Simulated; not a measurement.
HfC (zinc blende, F-43m) under volume change, plane-wave PAW PBEsol, scaled uniformly.

```csv
V (Å³/atom),E − E(relaxed) (meV/atom),P (GPa),gap on the k-mesh (eV)
14.185,73.7,18.12,0.25
14.652,31.2,11.20,0.22
15.120,7.4,5.21,0.20
15.588,0.0,-0.01,0.21
16.055,6.9,-4.58,0.25
16.523,26.2,-8.58,0.29
16.990,56.4,-12.05,0.34
```

Problem. What does a third-order Birch–Murnaghan fit give for V₀, B₀ and B′?

Solution. V₀ = 15.59 Å³/atom, B₀ = 163 GPa, B′ = 3.6.

The start of the workflow was typed in or built on a structure type; neither database checked (COD, Materials Project) lists it. It is not the phase usual at ambient conditions (space group No. 225). The cell was relaxed with PBEsol under the symmetry of its start; whether a distortion lowers the energy is not shown. The run is not spin-polarised. Spin–orbit coupling is left out wherever it is not named.

Potentials: the earlier of the program's two PAW sets. The files were generated under PBE; for other functionals the program regenerates the frozen cores, and for LDA and PBEsol the local potential too.
